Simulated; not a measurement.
NaF in space group P6_3/mmc (No. 194; Na on 2d, F on 2c) at seven volumes, the unnamed program at the PBE level (PAW), shape and atoms relaxed at each. One row is withheld.

```
V (Å³/atom)  P (GPa)  gap on the k-mesh (eV)
-----------  -------  ----------------------
14.255          4.19                    5.80
14.725          2.56                    5.70
15.195          1.18                    5.59
15.665          0.01                    5.50
16.135             ?                       ?
16.605         -1.82                    5.32
17.075         -2.53                    5.24
```

Problem. Fit the shown pressures and predict the withheld one.

Solution. P = (3/2)B₀(x^(7/2) − x^(5/2))[1 + (3/4)(B′ − 4)(x − 1)] with x = (V₀/V)^(2/3). Least squares on the six rows gives V₀ = 15.670 Å³/atom, B₀ = 35.8 GPa, B′ = 4.51. At V = 16.135, x = 0.9807 and P = -0.98 GPa. The run itself gave -0.98 GPa.

Problem. Do the same for the gap.

Solution. A parabola in y = ln(V/V₀) gives E_g = 5.50 + (-3.1)y + (1)y² eV; at y = 0.0292 that is 5.41 eV. The run gave 5.41 eV.

The start of the workflow was typed in or built on a structure type; neither database checked (COD, Materials Project) lists it. It is not the phase usual at ambient conditions (space group No. 225). The cell was relaxed with PBE under the symmetry of its start; its stability against distortions is not shown here.

Potentials: the later of the program's two PAW sets.
